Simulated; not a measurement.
Input:

GdZn:
```cif
data_GdZn
_chemical_formula_sum 'Gd1 Zn1'
_space_group_name_H-M_alt 'P 1'
_space_group_IT_number 1
_cell_length_a 3.58349
_cell_length_b 3.58349
_cell_length_c 3.58349
_cell_angle_alpha 90.000
_cell_angle_beta 90.000
_cell_angle_gamma 90.000
loop_
_space_group_symop_operation_xyz
  'x, y, z'
loop_
_atom_site_label
_atom_site_type_symbol
_atom_site_fract_x
_atom_site_fract_y
_atom_site_fract_z
_atom_site_occupancy
Gd1 Gd 0.00000 0.00000 0.00000 1
Zn1 Zn 0.50000 0.50000 0.50000 1
```
The run is spin-polarised.

This is the r²SCAN-relaxed structure.

Question: All from r²SCAN in a plane-wave PAW code, unless another level is named. Estimate the Bader charges.

Answer: Gd +1.19, Zn -1.19 e.

Space group Pm-3m (CsCl type). The workflow started from an entry of the Crystallography Open Database (COD). Its standing as an ambient phase is unchecked. Symmetry was held in the r²SCAN relaxation; whether a distortion lowers the energy is not shown. Magnetic state: ferromagnetic, chosen from 3 collinear starts compared on coarse meshes (ties went to the first, and starts can fall back to one state), not a proven ground state. The 4f shell is in the valence, and the state reached may lie above the lowest one. Other orbital occupations within this spin state were not tried. No Hubbard U is applied. Scalar-relativistic: spin–orbit coupling is off unless named, which matters more the heavier the elements.

Potentials: the later of the program's two PAW sets.
